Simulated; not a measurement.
Relaxed-ion elastic tensor of MoSe2 (fluorite or antifluorite type, Fm-3m) in GPa (Voigt order), plane-wave PAW PBEsol; density 7.39 g/cm³, 19.02 Å³ per atom.

```tsv
	1	2	3	4	5	6
1	170	107	107	0.0	0.0	0.0
2	107	170	107	0.0	0.0	0.0
3	107	107	170	0.0	0.0	0.0
4	0.0	0.0	0.0	14.9	0.0	0.0
5	0.0	0.0	0.0	0.0	14.9	0.0
6	0.0	0.0	0.0	0.0	0.0	14.9
```

Q: Is the crystal mechanically stable?

A: Yes: the smallest eigenvalue of C is 14.9 GPa.

Q: Work out the Voigt, Reuss and Hill averages.

A: K_V = 128, K_R = 128, K_H = 128; G_V = 21.6, G_R = 18.9, G_H = 20.2 GPa.

Q: Give Young's modulus, Poisson's ratio, Pugh's ratio and the universal anisotropy index.

A: E = 9KG/(3K + G) = 57.6 GPa; ν = 0.42; K/G = 6.31 (ductile by the Pugh limit of 1.75); A_U = 5G_V/G_R + K_V/K_R − 6 = 0.72.

Q: Estimate the sound speeds and the Debye temperature.

A: v_l = √((K + 4G/3)/ρ) = 4570 m/s, v_t = √(G/ρ) = 1650 m/s, mean 1880 m/s; Θ = (h/k)(3n/4πV)^(1/3) v_m = 210 K.

Q: Give the Zener ratio and Young's modulus along [100], [110] and [111].

A: A = 2C44/(C11 − C12) = 0.47; 1/E = S11 − 2(S11 − S12 − S44/2)Γ with Γ = 0, 1/4, 1/3 gives 87.8, 49.2, 42.9 GPa.

Q: Solve the Christoffel equation for the three sound speeds along [100], [110], [111].

A: Eigenvalues of C_ijkl n_j n_l equal ρv². In km/s, slowest first: [100] 1.42, 1.42, 4.80; [110] 1.42, 2.07, 4.55; [111] 1.88, 1.88, 4.47.

A made-up cell: these elements were put on the sites of a structure type; neither database checked (COD, Materials Project) lists it. It is not the phase usual at ambient conditions (space group No. 194). The PBEsol relaxation kept the symmetry of its start; of distortions, only those at the zone centre were tested. The run is not spin-polarised. As this level gives no gap, shear constants depend on the k-mesh and smearing (Fermi–Dirac, 0.1 eV here). On the denser mesh and wider smearing of the elastic run this cell carries a stress of 0.3 GPa.

Potentials: the earlier of the program's two PAW sets. The files were generated under PBE; for other functionals the program regenerates the frozen cores, and for LDA and PBEsol the local potential too.
